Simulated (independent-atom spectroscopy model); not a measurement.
**Neutron scattering length density of Nb₃I₈**

Material: Nb₃I₈, density 5.809 g/cm³ (from a DFT-relaxed cell). Calculated from tabulated bound coherent scattering lengths (real part) and cross sections, with absorption scaled as 1/v; nuclear scattering only.

Wavelength 0.5 Å.

```
Scattering length density                                : 1.71 × 10⁻⁶ Å⁻²
Critical q                                               : 0.00928 Å⁻¹
Absorption coefficient                                   : 0.0396 cm⁻¹
Incoherent coefficient                                   : 0.00672 cm⁻¹
N × coherent cross section (no crystal structure)        : 0.126 cm⁻¹
1/e length, absorption and incoherent                    : 216 mm
X-ray scattering length density at Cu Kα (rₑNΣf₁, Henke) : 41.5 × 10⁻⁶ Å⁻²
```
